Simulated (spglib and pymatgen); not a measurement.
**Al₂Pt in Fm-3m**

```cif
data_Al8Pt4
_chemical_formula_sum 'Al8 Pt4'
_space_group_name_H-M_alt 'Fm-3m'
_space_group_IT_number 225
_space_group_name_Hall '-F 4 2 3'
_cell_length_a 5.89834
_cell_length_b 5.89834
_cell_length_c 5.89834
_cell_angle_alpha 90.000
_cell_angle_beta 90.000
_cell_angle_gamma 90.000
loop_
_atom_site_label
_atom_site_type_symbol
_atom_site_symmetry_multiplicity
_atom_site_Wyckoff_symbol
_atom_site_fract_x
_atom_site_fract_y
_atom_site_fract_z
_atom_site_occupancy
Al1 Al 8 c 0.25000 0.25000 0.25000 1
Pt1 Pt 4 a 0.00000 0.00000 0.00000 1
```

Problem. What layers does a cut along (111) meet, and what is the surface unit cell?

Solution. Surface mesh 4.171 Å × 4.171 Å, angle 120.0°, area 15.06 Å². The stacking repeats (up to a lateral shift) every 3.405 Å. Layers (atoms within 0.1 Å grouped), per mesh:

```json
[
 {"layer": "1", "height (Å)": "0.00", "atoms": "Al", "gap to next (Å)": "0.85"},
 {"layer": "2", "height (Å)": "0.85", "atoms": "Pt", "gap to next (Å)": "0.85"},
 {"layer": "3", "height (Å)": "1.70", "atoms": "Al", "gap to next (Å)": "1.70"}
]
```

Coordinates from mp-1502 of the Materials Project (computed, not measured). Worked out with spglib and pymatgen to 0.01 Å.
